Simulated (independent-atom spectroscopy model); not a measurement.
Microprobe k-ratios of PbS

Material: PbS, density 7.6 g/cm³ (nominal value). Simulated microprobe data: single-scattering Monte Carlo (8000 tracks, Dirac elastic cross sections, Joy-Luo stopping), k-ratios against notional pure-element standards, absorption on the way out, no fluorescence or Coster-Kronig feeding. H to Be give no line.

Beam 5 keV at normal incidence, take-off angle 40°.

```csv
line,mass share (%),k-ratio,k / mass fraction,escaping fraction,mean depth (nm)
Pb Mα,86.6,0.787,0.91,0.97,35
S Kα,13.4,0.212,1.58,0.97,35
```

Run: 0.12 s of CPU time on 1 thread of Intel(R) Xeon(R) Processor @ 2.60GHz (shared host), peak memory 0.87 GiB. The time includes the standards where they had not yet been cached.
